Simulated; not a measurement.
NaI (rock salt, Fm-3m) at seven volumes, r²SCAN in a plane-wave PAW code, scaled uniformly. One row is withheld.

```csv
V (Å³/atom),P (GPa),gap on the k-mesh (eV)
30.672,2.03,4.76
31.683,1.23,4.65
32.694,0.57,4.54
33.705,0.00,4.45
34.716,-0.47,4.36
35.727,?,?
36.739,-1.20,4.20
```

### Question
Fit the shown pressures and predict the withheld one.

### Answer
P = (3/2)B₀(x^(7/2) − x^(5/2))[1 + (3/4)(B′ − 4)(x − 1)] with x = (V₀/V)^(2/3). Least squares on the six rows gives V₀ = 33.711 Å³/atom, B₀ = 17.1 GPa, B′ = 4.78. At V = 35.727, x = 0.9620 and P = -0.86 GPa. The run itself gave -0.87 GPa.

### Question
Do the same for the gap.

### Answer
A parabola in y = ln(V/V₀) gives E_g = 4.45 + (-3.1)y + (2)y² eV; at y = 0.0581 that is 4.28 eV. The run gave 4.28 eV.

The cell was relaxed with r²SCAN under the symmetry of its start. Spin–orbit coupling is left out wherever it is not named.

Potentials: the later of the program's two PAW sets.
